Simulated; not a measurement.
According to the unnamed program at the r²SCAN level (PAW), Ni₃Sn₄ in the monoclinic phase (C2/m; Ni on 2a, Ni on 4i, Sn on 4i, Sn on 4i) relaxes to a = 12.179 Å, b = 4.059 Å, c = 5.203 Å, β = 105.1°. Its formation energy from the elements is -0.17 eV/atom, with no fitted shifts.

Electronic character: metallic (no gap).

An equation-of-state fit gives a bulk modulus of 111 GPa. Bader charges are Ni -0.43 to -0.39, Sn +0.29 to +0.32 e.

The first step of the workflow began from a Materials Project structure, measured or hypothetical; the Crystallography Open Database files this formula in space group No. 12, but the cells were not matched. Its standing as an ambient phase is unchecked. The cell was relaxed with r²SCAN under the symmetry of its start; whether a distortion lowers the energy is not shown. No spin polarisation was allowed. Axis ratios of metals converge slowly with the k-mesh, so a and c are less sure than the volume. The references are the lowest solids computed at this level, not always the standard phases. Spin–orbit coupling is left out wherever it is not named.

Potentials: the later of the program's two PAW sets.
